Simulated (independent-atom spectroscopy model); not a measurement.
**Electron backscattering and penetration of V₃Ga**

Material: V₃Ga, density 6.834 g/cm³ (from a DFT-relaxed cell). Monte Carlo simulation with 6000 electron tracks, free-atom Dirac elastic cross sections and the Joy-Luo stopping power; no straggling, secondaries or channelling.

Beam tilt 0° from the normal.

```tsv
beam (keV)	backscatter coefficient	mean exit energy / beam energy	depth holding 99 % of tracks (nm)	median deposition depth (nm)	radius holding 90 % of exits (nm)
10	0.29	0.67	430	140	240
15	0.28	0.67	850	270	470
25	0.27	0.66	2000	630	1200
```

Run: 2.0 s of CPU time on 1 thread of Intel(R) Xeon(R) Processor @ 2.60GHz (shared host), peak memory 0.87 GiB.
